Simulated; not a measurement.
According to the unnamed program at the PBEsol level (PAW), NbC2 in the MoSi2 or CaC2 type structure (I4/mmm) relaxes to a = 3.157 Å, c = 5.861 Å. Against the elements it lies at 0.41 eV/atom, with no fitted shifts.

Electronic character: metallic (no gap). Gap from PBEsol with spin–orbit coupling: none (metallic).

The bulk modulus is 247 GPa. The highest mode at Γ lies at 1393 cm⁻¹.

The start of the workflow was typed in or built on a structure type; neither database checked (COD, Materials Project) lists it. Whether it is the stable phase at ambient conditions was not checked. Symmetry was held in the PBEsol relaxation; of distortions, only those at the zone centre were tested. No spin polarisation was allowed. The volume moved by -30 % from the start of the relaxation. Its formation energy is positive at this level, so the cell may be metastable or incomplete. As this level gives no gap, phonon frequencies hold no LO–TO term and depend on the k-mesh and smearing (Fermi–Dirac, 0.1 eV here). The references are the lowest solids computed at this level, not always the standard phases. Spin–orbit coupling is left out wherever it is not named.

Potentials: the earlier of the program's two PAW sets. The files were generated under PBE; for other functionals the program regenerates the frozen cores, and for LDA and PBEsol the local potential too.
